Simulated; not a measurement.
Relaxed-ion elastic tensor of InP in space group P6_3mc (No. 186; In on 2b, P on 2b, In on 2a, P on 2a) in GPa (Voigt order), plane-wave PAW PBEsol; density 4.77 g/cm³, 25.38 Å³ per atom.

```
 113  49.0  37.3   0.0   0.0   0.0
49.0   113  37.3   0.0   0.0   0.0
37.3  37.3   127   0.0   0.0   0.0
 0.0   0.0   0.0  27.2   0.0   0.0
 0.0   0.0   0.0   0.0  27.2   0.0
 0.0   0.0   0.0   0.0   0.0  32.0
```

Q: Is the crystal mechanically stable?

A: Yes: the smallest eigenvalue of C is 27.2 GPa.

Q: Work out the Voigt, Reuss and Hill averages.

A: K_V = 66.7, K_R = 66.7, K_H = 66.7; G_V = 32.6, G_R = 31.6, G_H = 32.1 GPa.

Q: Give Young's modulus, Poisson's ratio, Pugh's ratio and the universal anisotropy index.

A: E = 9KG/(3K + G) = 82.9 GPa; ν = 0.29; K/G = 2.08 (ductile by the Pugh limit of 1.75); A_U = 5G_V/G_R + K_V/K_R − 6 = 0.16.

Q: Estimate the sound speeds and the Debye temperature.

A: v_l = √((K + 4G/3)/ρ) = 4790 m/s, v_t = √(G/ρ) = 2590 m/s, mean 2890 m/s; Θ = (h/k)(3n/4πV)^(1/3) v_m = 293 K.

Q: How much does each axis shrink under pressure?

A: Linear compressibilities β_i = Σ_j S_ij (j = 1 to 3): x 5.0, y 5.0, z 4.9 per TPa.

The start of the workflow was typed in or built on a structure type; the Crystallography Open Database copy checked does not list it. It is not the phase usual at ambient conditions (space group No. 216). Symmetry was held in the PBEsol relaxation; whether a distortion lowers the energy is not shown.

Potentials: the earlier of the program's two PAW sets. The files were generated under PBE; for other functionals the program regenerates the frozen cores, and for LDA and PBEsol the local potential too.
